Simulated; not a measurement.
Property card for two-dimensional MoH2

MoH2:
```
CELL_PARAMETERS angstrom
      2.75945     0.00000     0.00000
     -1.37972     2.38975     0.00000
      0.00000     0.00000    31.00000
ATOMIC_POSITIONS crystal
  H  0.33333 0.66667 0.46395
  Mo 0.00000 0.00000 0.50000
  H  0.66667 0.33333 0.53605
```
The layer is periodic in x and y and isolated along z.

Method: the unnamed program at the PBE level (PAW). Lattice and atoms are relaxed at this level; other levels are named.

Structure:

```yaml
In-plane lattice: a = 2.759 Å
distance_between_the_outermost_nuclei: 2.23 Å
```

Electronic structure:

```yaml
electronic_character: metallic
work_function: 4.76 eV
Gap with spin–orbit coupling: none
```

Space group P-3m1 (1T). The layer was typed in or built on a layer type; whether it exists free-standing was not checked. The PBE relaxation kept the symmetry of its start; its stability against distortions is not shown here. No spin polarisation was allowed. Spin–orbit coupling is left out wherever it is not named.

Potentials: the later of the program's two PAW sets.
